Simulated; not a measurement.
Here is the system:

ZrTa:
```
CELL_PARAMETERS angstrom
      0.00000     2.78739     2.78739
      2.78739     0.00000     2.78739
      2.78739     2.78739     0.00000
ATOMIC_POSITIONS crystal
  Ta 0.00000 0.00000 0.00000
  Zr 0.50000 0.50000 0.50000
```

This is the PBEsol-relaxed structure.

Q: All from DFT-PBEsol with PAW potentials, unless another level is named. Predict the density of states at the Fermi level.

A: 2.0 states/eV per atom (mean over ±0.08 eV).

Q: And the formation energy from the elements (no fitted shifts)?

A: 114 kJ/mol-atom.

Q: Next, the gap with spin–orbit coupling?

A: none (metallic).

Space group Fm-3m (rock salt). The start of the workflow was typed in or built on a structure type; neither database checked (COD, Materials Project) lists it. Whether it is the stable phase at ambient conditions was not checked. The cell was relaxed with PBEsol under the symmetry of its start. At this level the phase is mechanically unstable. The run is not spin-polarised. Its formation energy is positive at this level, so the cell may be metastable or incomplete. The references are the lowest solids computed at this level, not always the standard phases. Scalar-relativistic: spin–orbit coupling is off unless named, which matters more the heavier the elements.

Potentials: the earlier of the program's two PAW sets. The files were generated under PBE; for other functionals the program regenerates the frozen cores, and for LDA and PBEsol the local potential too.
